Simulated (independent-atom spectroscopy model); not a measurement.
Simulated: specular X-ray reflectivity by Parratt recursion with Névot-Croce roughness and Henke factors; no beam divergence or background; θ is the grazing angle of incidence, not 2θ. Photon energy 6930.3 eV (λ = 1.7890 Å).

Question: A film of PbS lies on SiC (density 3.21 g/cm³, roughness 0.46 nm). What thickness, density and surface roughness give this curve?

(θ (°), log₁₀ R): (0.100, -0.03), (0.150, -0.05), (0.200, -0.07), (0.250, -0.09), (0.300, -0.13), (0.350, -0.22), (0.400, -0.38), (0.450, -0.71), (0.500, -1.35), (0.550, -1.93), (0.600, -1.75), (0.650, -1.74), (0.700, -1.95), (0.750, -2.40), (0.800, -3.12), (0.850, -3.10), (0.900, -2.77), (0.950, -2.71), (1.000, -2.86), (1.050, -3.22), (1.100, -3.98), (1.150, -4.65), (1.200, -3.80), (1.250, -3.56), (1.300, -3.58), (1.350, -3.80), (1.400, -4.27), (1.450, -5.35), (1.500, -5.02), (1.550, -4.46), (1.600, -4.31), (1.650, -4.37), (1.700, -4.60), (1.750, -5.02), (1.800, -5.45), (1.850, -5.28), (1.900, -5.04), (1.950, -4.98), (2.000, -5.06), (2.050, -5.25), (2.100, -5.50), (2.150, -5.66), (2.200, -5.64), (2.250, -5.57), (2.300, -5.58), (2.350, -5.66), (2.400, -5.79), (2.450, -5.94), (2.500, -6.03), (2.550, -6.06)

Answer: The curve was made with thickness 14.6 nm, density 7.27 g/cm³ and roughness 0.97 nm. In a fit the fringe spacing fixes the thickness, the fringe contrast, and the critical angle where the film's is the higher one, the density, and the decay at high angle the roughness. Three successive clear minima on this grid, from 1.45° to 2.15°, give λ/(2Δsin θ) ≈ 15 nm without a refraction correction.
